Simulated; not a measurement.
AlPt3:
```yaml
crystal:
  lattice:
    - [3.84926, 0.00000, 0.00000]
    - [0.00000, 3.84926, 0.00000]
    - [0.00000, 0.00000, 3.84926]
  atoms:
    - { symbol: Al, position: [0.00000, 0.00000, 0.00000] }
    - { symbol: Pt, position: [0.00000, 0.50000, 0.50000] }
    - { symbol: Pt, position: [0.50000, 0.00000, 0.50000] }
    - { symbol: Pt, position: [0.50000, 0.50000, 0.00000] }
```

Relaxed with LDA (plane waves, PAW). Indices refer to the conventional cell of Pm-3m, a = 3.849 Å, b = 3.849 Å, c = 3.849 Å, α = 90.00°, β = 90.00°, γ = 90.00°.

Simulate the powder diffraction pattern (Cu Kα, λ = 1.54184 Å; lines above 1 %) up to 2θ = 90°.

Simulated powder pattern, Cu Kα, λ = 1.54184 Å (kinematic, ideal powder, no thermal factors, no anomalous dispersion; the 30 strongest lines at most, above 1 %, up to 2θ = 90°):

```tsv
2θ (°)	d (Å)	I/Imax (%)	hkl
23.11	3.849	23	(100)
32.91	2.722	20	(110)
40.59	2.222	100	(111)
47.23	1.925	49	(200)
53.21	1.721	11	(210)
58.76	1.571	7.9	(211)
69.01	1.361	32	(220)
73.86	1.283	5.1	(221)+(300)
78.59	1.217	3.5	(310)
83.25	1.161	40	(311)
87.86	1.111	12	(222)
```

The workflow started from a Materials Project entry (that database holds measured and hypothetical structures alike); the Crystallography Open Database copy checked does not list it. Its standing as an ambient phase is unchecked. Symmetry was held in the LDA relaxation; whether a distortion lowers the energy is not shown. No spin polarisation was allowed. Spin–orbit coupling is left out wherever it is not named.

Potentials: the later of the program's two PAW sets.
